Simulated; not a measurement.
CuCl (zinc blende, F-43m) at seven volumes, the unnamed program at the PBEsol level (PAW), scaled uniformly. One row is withheld.

```json
[
 {"V (Å³/atom)": "16.838", "P (GPa)": "?", "gap on the k-mesh (eV)": "?"},
 {"V (Å³/atom)": "17.393", "P (GPa)": "4.56", "gap on the k-mesh (eV)": "0.69"},
 {"V (Å³/atom)": "17.948", "P (GPa)": "2.07", "gap on the k-mesh (eV)": "0.62"},
 {"V (Å³/atom)": "18.504", "P (GPa)": "0.00", "gap on the k-mesh (eV)": "0.55"},
 {"V (Å³/atom)": "19.059", "P (GPa)": "-1.72", "gap on the k-mesh (eV)": "0.50"},
 {"V (Å³/atom)": "19.614", "P (GPa)": "-3.16", "gap on the k-mesh (eV)": "0.44"},
 {"V (Å³/atom)": "20.169", "P (GPa)": "-4.34", "gap on the k-mesh (eV)": "0.39"}
]
```

Q: Fit the shown pressures and predict the withheld one.

A: P = (3/2)B₀(x^(7/2) − x^(5/2))[1 + (3/4)(B′ − 4)(x − 1)] with x = (V₀/V)^(2/3). Least squares on the six rows gives V₀ = 18.504 Å³/atom, B₀ = 62.8 GPa, B′ = 5.13. At V = 16.838, x = 1.0649 and P = 7.55 GPa. The run itself gave 7.56 GPa.

Q: Do the same for the gap.

A: A parabola in y = ln(V/V₀) gives E_g = 0.55 + (-2.1)y + (2)y² eV; at y = -0.0943 that is 0.77 eV. The run gave 0.77 eV.

The cell was relaxed with PBEsol under the symmetry of its start. The run is not spin-polarised.

Potentials: the earlier of the program's two PAW sets. The files were generated under PBE; for other functionals the program regenerates the frozen cores, and for LDA and PBEsol the local potential too.
